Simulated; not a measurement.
**Question.** Name crystals whose computed values (r²SCAN in a plane-wave PAW code) fall in these windows: Θ_D (K) 340 to 390; highest Γ mode, no LO–TO term (cm⁻¹) 240 to 300; B₀ by P(V) fit (GPa) 130 to 180.

**Answer.** 

```json
[
 {"crystal": "CdO, rock salt", "Θ_D (K)": "363", "highest Γ mode, no LO–TO term (cm⁻¹)": "264", "B₀ by P(V) fit (GPa)": "149"}
]
```
Others may fit too.

The cell was relaxed under the symmetry of its start. Scalar-relativistic: spin–orbit coupling is off unless named, which matters more the heavier the elements.

Potentials: the later of the program's two PAW sets.
